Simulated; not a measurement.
**How far is this Zr4Ti2H from the hull?**

All numbers below come from DFT PBE, scalar-relativistic, plane waves, PAW. All cells share a 420 eV cutoff and Γ-centred k meshes spaced at most about 0.3 Å⁻¹ (about 0.25 or finer for metals, 2π included). No spin polarisation.

Energies over the elements count from the elements' standard structures at the same level (H₂ as a molecule), with no fitted energy shifts.

These are static total energies at zero pressure. With hydrogen, zero-point motion can shift formation energies by some tens of meV/atom.

The competitors are the elements and 14 reference phases of this chemical system (from databases or known types, among them Ti2H, Ti2H3, Ti4H3, Ti4H5, Ti4H7, TiH, TiH2, ZrH), relaxed at the same level; other known phases may be missing.


```cif
data_structure
_symmetry_space_group_name_H-M 'P-3m1'
_symmetry_Int_Tables_number 164
_cell_length_a 3.1290
_cell_length_b 3.1290
_cell_length_c 15.2587
_cell_angle_alpha 90.000
_cell_angle_beta 90.000
_cell_angle_gamma 120.000
_cell_volume 129.38
loop_
_atom_site_label
_atom_site_type_symbol
_atom_site_symmetry_multiplicity
_atom_site_Wyckoff_symbol
_atom_site_fract_x
_atom_site_fract_y
_atom_site_fract_z
_atom_site_occupancy
Zr1 Zr 2 d 0.33333 0.66667 0.59185 1
Zr2 Zr 2 d 0.66667 0.33333 0.91050 1
Ti1 Ti 2 c 0.00000 0.00000 0.75177 1
H1 H 1 b 0.00000 0.00000 0.50000 1
```

The lowest competing mixture at this composition:

```tsv
phase	space group	source	share of atoms	ΔE_f (eV/atom)
Zr	-	element	0.4286	-0.0009
Ti	-	element	0.2857	-0.0055
ZrH	P4_2/mmc (No. 131)	COD	0.2857	-0.433
```

The lowest database cells of Zr (-0.0009) and Ti (-0.0055) lie slightly below the reference, hence the non-zero entries.

Question: What are the hull's energy here, the candidate's formation energy and its margin?

Answer: The hull lies at -0.126 eV/atom, the weighted sum of the last column. The candidate has -0.015 eV/atom, which is 111 meV/atom above it. The candidate matches no cell in the subsets of the Crystallography Open Database and the Materials Project at hand. It is metastable at best. Whether it is a true minimum wasn't tested by phonons.
